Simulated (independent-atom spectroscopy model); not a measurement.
Model calculation of the specular X-ray reflectivity by Parratt recursion with Névot-Croce roughness and Henke factors; no beam divergence or background; θ is the grazing angle of incidence, not 2θ. Photon energy 8047.8 eV (λ = 1.5406 Å).

**Question.** A film of TaN lies on GaAs (density 5.32 g/cm³, roughness 0.19 nm). What thickness, density and surface roughness give this curve?

(θ (°), log₁₀ R): (0.100, -0.01), (0.150, -0.02), (0.200, -0.03), (0.250, -0.04), (0.300, -0.06), (0.350, -0.09), (0.400, -0.15), (0.450, -0.26), (0.500, -0.53), (0.550, -1.08), (0.600, -1.91), (0.650, -1.68), (0.700, -1.50), (0.750, -1.56), (0.800, -1.81), (0.850, -2.26), (0.900, -2.90), (0.950, -2.77), (1.000, -2.43), (1.050, -2.32), (1.100, -2.38), (1.150, -2.58), (1.200, -2.98), (1.250, -3.60), (1.300, -3.56), (1.350, -3.14), (1.400, -2.96), (1.450, -2.94), (1.500, -3.07), (1.550, -3.36), (1.600, -3.89), (1.650, -4.40), (1.700, -3.88), (1.750, -3.55), (1.800, -3.43), (1.850, -3.47), (1.900, -3.65), (1.950, -4.02), (2.000, -4.72), (2.050, -4.79), (2.100, -4.20), (2.150, -3.94), (2.200, -3.87), (2.250, -3.94), (2.300, -4.17), (2.350, -4.63), (2.400, -5.57), (2.450, -5.06), (2.500, -4.52), (2.550, -4.31), (2.600, -4.27), (2.650, -4.38), (2.700, -4.65), (2.750, -5.22), (2.800, -6.57), (2.850, -5.30), (2.900, -4.84), (2.950, -4.67), (3.000, -4.66), (3.050, -4.79)

**Answer.** The curve was made with thickness 11.2 nm, density 12.94 g/cm³ and roughness 0.31 nm. In a fit the fringe spacing fixes the thickness, the fringe contrast, and the critical angle where the film's is the higher one, the density, and the decay at high angle the roughness. Three successive clear minima on this grid, from 2.05° to 2.8°, give λ/(2Δsin θ) ≈ 12 nm without a refraction correction.
